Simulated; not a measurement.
MgGeN2:
```cif
data_Ge4Mg4N8
_chemical_formula_sum 'Mg4 Ge4 N8'
_space_group_name_H-M_alt 'P 1'
_space_group_IT_number 1
_cell_length_a 5.50159
_cell_length_b 6.62456
_cell_length_c 5.17693
_cell_angle_alpha 90.000
_cell_angle_beta 90.000
_cell_angle_gamma 90.000
loop_
_space_group_symop_operation_xyz
  'x, y, z'
loop_
_atom_site_label
_atom_site_type_symbol
_atom_site_fract_x
_atom_site_fract_y
_atom_site_fract_z
_atom_site_occupancy
Mg1 Mg 0.58455 0.87672 0.99981 1
Mg2 Mg 0.41545 0.12328 0.49981 1
Mg3 Mg 0.91545 0.37672 0.49981 1
Mg4 Mg 0.08455 0.62328 0.99981 1
Ge1 Ge 0.07356 0.12587 0.00733 1
Ge2 Ge 0.92644 0.87413 0.50733 1
Ge3 Ge 0.42644 0.62587 0.50733 1
Ge4 Ge 0.57356 0.37413 0.00733 1
N1 N 0.60017 0.85627 0.40552 1
N2 N 0.39983 0.14373 0.90552 1
N3 N 0.89983 0.35627 0.90552 1
N4 N 0.10017 0.64373 0.40552 1
N5 N 0.55969 0.39317 0.36734 1
N6 N 0.44031 0.60683 0.86734 1
N7 N 0.94031 0.89317 0.86734 1
N8 N 0.05969 0.10683 0.36734 1
```

This is the PBEsol-relaxed structure.

All from plane-wave PAW PBEsol, unless another level is named. Predict the hole effective mass.

0.21, 2.7, 4.4 mₑ (principal values).

Give the formation energy from the elements (no fitted shifts).

-0.67 eV/atom.

What about the electron effective mass?

0.23, 0.23, 0.25 mₑ (principal values).

Space group Pna2_1. The PBEsol relaxation kept the symmetry of its start. The references are the lowest solids computed at this level, not always the standard phases (solids in place of the gases). Scalar-relativistic: spin–orbit coupling is off unless named, which matters more the heavier the elements.

Potentials: the later of the program's two PAW sets.

Edges and masses are those of Kohn–Sham bands, whose gap is no quasiparticle gap.
